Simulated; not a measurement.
CaGaGeH in space group P3m1 (No. 156; Ca on 1b, Ga on 1a, Ge on 1c, H on 1a) under volume change, PBEsol in a plane-wave PAW code, shape and atoms relaxed at each volume.

```csv
V (Å³/atom),E − E(relaxed) (meV/atom),P (GPa),gap on the k-mesh (eV)
15.425,25.7,5.82,0.15
15.933,…,…,…
16.442,2.6,1.66,0.24
16.950,0.0,0.00,0.29
17.459,2.3,-1.44,0.34
17.968,…,…,…
18.476,19.2,-3.75,0.45
```

**Question.** Fill in the missing entries.

**Answer.** 
- 15.933, E − E(relaxed) (meV/atom): 10.8
- 15.933, P (GPa): 3.59
- 15.933, gap on the k-mesh (eV): 0.19
- 17.968, E − E(relaxed) (meV/atom): 8.9
- 17.968, P (GPa): -2.68
- 17.968, gap on the k-mesh (eV): 0.39

**Question.** What does a third-order Birch–Murnaghan fit give for V₀, B₀ and B′?

**Answer.** V₀ = 16.95 Å³/atom, B₀ = 51.4 GPa, B′ = 3.9.

The first step of the workflow began from a Materials Project structure, measured or hypothetical; the Crystallography Open Database files this formula in space group No. 156, but the cells were not matched. Its standing as an ambient phase is unchecked. The PBEsol relaxation kept the symmetry of its start; its stability against distortions is not shown here. Scalar-relativistic: spin–orbit coupling is off unless named, which matters more the heavier the elements.

Potentials: the later of the program's two PAW sets.
